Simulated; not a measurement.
An input:

Input:
```yaml
crystal:
  lattice:
    - [5.2906881644, 0.0, 0.0]
    - [-2.6453440822, 4.5818703539, 0.0]
    - [0.0, 0.0, 4.932378771]
  atoms:
    - { symbol: Ta, position: [0.666815634, 0.666815634, 0.7532683493] }
    - { symbol: Ta, position: [0.333184366, 0.333184366, 0.2467316507] }
    - { symbol: Ta, position: [0.333184366, 0.0, 0.7532683493] }
    - { symbol: Ta, position: [0.666815634, 0.0, 0.2467316507] }
    - { symbol: Ta, position: [0.0, 0.333184366, 0.7532683493] }
    - { symbol: Ta, position: [0.0, 0.666815634, 0.2467316507] }
    - { symbol: N, position: [0.6666666667, 0.3333333333, 0.5] }
    - { symbol: N, position: [0.3333333333, 0.6666666667, 0.5] }
    - { symbol: N, position: [0.0, 0.0, 0.0] }
kpoints:
  mp_grid: { grid: [9, 9, 8] }
hamiltonian:
  xc: r2scan
  pseudopotentials: { paw: { folder: ./paw }, kind: paw }
scf:
  occupations: { method: gaussian, width: 0.05 }
relax:
  f_tol: 0.01
  max_steps: 60
  cell: { stress_tol: 0.015 }
output: { eigenvalues: true }
```

**Question.** How many symmetry operations and irreducible k-points will the run report?

**Answer.** 12 operations, 81 of 648 k-points.

**Question.** With a cutoff of 500 eV, how many plane waves at Γ?

**Answer.** 3005.

It took roughly 6 core-minutes on shared server cores.

Space group P-31m. The first step of the workflow began from a Materials Project structure, measured or hypothetical; the Crystallography Open Database copy checked does not list it. Its standing as an ambient phase is unchecked. The cell was relaxed with r²SCAN under the symmetry of its start; whether a distortion lowers the energy is not shown. No spin polarisation was allowed. Scalar-relativistic: spin–orbit coupling is off unless named, which matters more the heavier the elements.

Potentials: the earlier of the program's two PAW sets. The files were generated under PBE; for other functionals the program regenerates the frozen cores, and for LDA and PBEsol the local potential too.

The program is a plane-wave DFT code.
